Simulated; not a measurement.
An input:

Input:
```yaml
crystal:
  lattice:
    - [0.0, 3.9094213431, 3.9094213431]
    - [3.9094213431, 0.0, 3.9094213431]
    - [3.9094213431, 3.9094213431, 0.0]
  atoms:
    - { symbol: Sr, position: [0.25, 0.25, 0.25] }
    - { symbol: Sr, position: [0.0, 0.0, 0.0] }
    - { symbol: Pt, position: [0.625, 0.125, 0.625] }
    - { symbol: Pt, position: [0.625, 0.625, 0.625] }
    - { symbol: Pt, position: [0.125, 0.625, 0.625] }
    - { symbol: Pt, position: [0.625, 0.625, 0.125] }
kpoints:
  mp_grid: { grid: [9, 9, 9] }
  band_path:
    path:
      - [[0.0, 0.0, 0.0], [0.5, 0.0, 0.5], [0.625, 0.25, 0.625]]  # Γ-X-U
      - [[0.375, 0.375, 0.75], [0.0, 0.0, 0.0], [0.5, 0.5, 0.5], [0.5, 0.25, 0.75], [0.5, 0.0, 0.5]]  # K-Γ-L-W-X
    npoints: 18
hamiltonian:
  xc: r2scan
  pseudopotentials: { kind: paw }
scf:
  n_extra_bands: 12
  convergence: { dr2_threshold: 0.0000000001 }
  occupations: { method: gaussian, width: 0.1 }
checkpoint: { write: metal.run }
output:
  forces: true
  stress: true
  eigenvalues: true
  cutoff_correction: 700 eV
  dos:
    e_range: [-15.0, 12.0]
    de: 0.05
    nscf_kmesh: { grid: [14, 14, 14] }
    projected: { site_lists: { cell: [Pt, Sr] } }
```

How many symmetry operations and irreducible k-points will the run report?

48 operations, 35 of 729 k-points.

With a cutoff of 500 eV, how many plane waves at Γ?

3071.

It took very roughly 2.5 core-minutes on shared server cores.

Space group Fd-3m (cubic Laves (MgCu2 type)). The first step of the workflow began from a Materials Project structure, measured or hypothetical; the Crystallography Open Database copy checked does not list it. Its standing as an ambient phase is unchecked. Symmetry was held in the r²SCAN relaxation; its stability against distortions is not shown here. The run is not spin-polarised. Spin–orbit coupling is left out wherever it is not named.

Potentials: the later of the program's two PAW sets.

The program is a plane-wave DFT code.
